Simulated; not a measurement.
# NaScTe2: how the energy converges with the cutoff

NaScTe2, P1, a = 7.797 Å, b = 7.792 Å, c = 7.863 Å, α, β, γ = 31.5°, 30.9°, 31.8°. The program: PBEsol, PAW, cutoff varied, Γ-centred 6×6×6 mesh on 4 atoms, Gaussian smearing 0.02 eV; no spin polarisation. Single points at one geometry with displaced atoms, the cutoff alone changed; ΔE is the energy at zero smearing over the run at 600 eV. The runs up to 350 eV lie under the cutoff recommended for these PAW datasets.

| cutoff (eV) | ΔE (meV/atom) |
| --- | --- |
| 200 | 5049.39 |
| 250 | 593.89 |
| 300 | 48.25 |
| 350 | 2.51 |
| 420 | ? |

**Question.** Assume ΔE falls exponentially with the cutoff, fit y = ln ΔE against x, the cutoff in eV, to the other rows, and predict the missing value.

**Answer.** y = 8.527, 6.387, 3.876, 0.920. Means x = 275.0, y = 4.9275; Σ(Δx)² = 12500, ΣΔxΔy = -633.3; the slope is their ratio. y = 18.86 − 0.05066 x, a factor of ten per 45 eV. At 420 eV this gives ΔE = 0.09 meV/atom. The run gave 0.62, a ratio of 0.15. Between neighbouring rows the decay runs from a factor of ten per 39 eV to one per 115 eV, so one exponential is only a rough guide. The fast fall gives way to a slow tail, so a fit to low cutoffs promises convergence too early.

Cost: 6 of the runs behind this (PBEsol single point; inputs of 4 atoms) took 3 to 12 s of wall time each (median 5.2 s), on 2 threads (processor not recorded). The program was a development build.
